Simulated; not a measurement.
SrPt3P (space group P4/nmm)

```yaml
crystal:
  lattice:
    - [5.87880, 0.00000, 0.00000]
    - [0.00000, 5.87880, 0.00000]
    - [0.00000, 0.00000, 5.44575]
  atoms:
    - { symbol: Pt, position: [0.00000, 0.50000, 0.13696] }
    - { symbol: Pt, position: [0.50000, 0.00000, 0.86304] }
    - { symbol: Pt, position: [0.25000, 0.25000, 0.50000] }
    - { symbol: Pt, position: [0.25000, 0.75000, 0.50000] }
    - { symbol: Pt, position: [0.75000, 0.75000, 0.50000] }
    - { symbol: Pt, position: [0.75000, 0.25000, 0.50000] }
    - { symbol: Sr, position: [0.00000, 0.00000, 0.00000] }
    - { symbol: Sr, position: [0.50000, 0.50000, 0.00000] }
    - { symbol: P, position: [0.00000, 0.50000, 0.72331] }
    - { symbol: P, position: [0.50000, 0.00000, 0.27669] }
```

The slice is a (010) plane (indices of the conventional cell) through the point (0.000, 0.000, 0.000) (fractional), spanned by u = [001] and v = [100] in vectors of this cell: u (5.45 Å) and v (5.88 Å, at 90° to u). It covers one period; positions are fractions (u, v).

Level of theory: PBE (plane waves to 420 eV, PAW, scalar-relativistic). k mesh 8×8×9. Near the nuclei the fields are pseudised (PAW); where an atom keeps semicore shells as valence, they peak there. Spin-orbit coupling is left out, though Pt is heavy. SrPt3P is run without spin polarisation. This is the tetragonal antiperovskite-type structure in which SrPt3P is known as a superconductor. SrPt3P was relaxed with its symmetry unable to fall.

Three fields on this plane, each scaled to ten steps between its own extremes (0 low, 9 high; the total valence density on a logarithmic scale, the potential cut 8 eV below its top; x marks points blanked near nuclei; v = 0 in the bottom row):

Map A
```
|xxx00478999987400xx|
|xxx00578888887510xx|
|x000367877778764000|
|0013577766667876310|
|3455666655567776543|
|4555323444567753112|
|04400x0024666400xx0|
|000xxxxx0366500xxxx|
|x00xxxxxx05630xxxxx|
|x00xxxxxx05620xxxxx|
|x00xxxxxx05630xxxxx|
|000xxxxx0366500xxxx|
|04400x0024666400xx0|
|4555323444567753112|
|3455666655567776543|
|0013577766667876310|
|x000367877778764000|
|xxx00578888887510xx|
|xxx00478999987400xx|
|xxxx037899998730xxx|
```

Map B
```
|xxx84100111100148xx|
|xxx62001222210026xx|
|x863111233332111368|
|5421112344443211234|
|3211234455543333333|
|4333455555544445665|
|65556x7765444569xx8|
|977xxxxx7543469xxxx|
|x88xxxxxx54347xxxxx|
|x98xxxxxx54358xxxxx|
|x88xxxxxx54347xxxxx|
|977xxxxx7543469xxxx|
|65556x7765444569xx8|
|4333455555544445665|
|3211234455543333333|
|5421112344443211234|
|x863111233332111368|
|xxx62001222210026xx|
|xxx84100111100148xx|
|xxxx410001100014xxx|
```

Map C
```
|xxx93001111110039xx|
|xxx70001222210007xx|
|x971001222222100169|
|2100012222322210001|
|1000233332222222221|
|3334566543222223344|
|34678x9863222224xx4|
|347xxxxx7421124xxxx|
|x38xxxxxx42112xxxxx|
|x38xxxxxx42112xxxxx|
|x38xxxxxx42112xxxxx|
|347xxxxx7421124xxxx|
|34678x9863222224xx4|
|3334566543222223344|
|1000233332222222221|
|2100012222322210001|
|x971001222222100169|
|xxx70001222210007xx|
|xxx93001111110039xx|
|xxxx400011110004xxx|
```

Assign the maps to these fields: electron localisation function (ELF); valence electron density; electrostatic potential energy of an electron, from the cell's mean.

A is the electrostatic potential energy of an electron, from the cell's mean; B is the valence electron density; C is the electron localisation function (ELF).
